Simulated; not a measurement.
Consider the following.

CsPbCl3:
```xyz
5
Lattice="5.7331 0.0000 0.0000 0.0000 5.7331 0.0000 0.0000 0.0000 5.7331" Properties=species:S:1:pos:R:3 pbc="T T T"
Pb     2.8666     2.8666     2.8666
Cl     0.0000     2.8666     2.8666
Cl     2.8666     0.0000     2.8666
Cl     2.8666     2.8666     0.0000
Cs     0.0000     0.0000     0.0000
```

This is the PBE-relaxed structure.

All from DFT-PBE with PAW potentials, unless another level is named. Give the electronic dielectric constant ε∞ (DFPT).

3.70.

What about the Born charges (a third of the trace)?

Pb +3.87, Cl -1.73, Cs +1.31 e.

Space group Pm-3m (cubic perovskite). This is a known high-temperature phase of the composition, computed here at zero pressure and temperature. The PBE relaxation kept the symmetry of its start; phonons on a q-mesh show weakly imaginary modes. Scalar-relativistic: spin–orbit coupling is off unless named, which matters more the heavier the elements.

Potentials: the later of the program's two PAW sets.
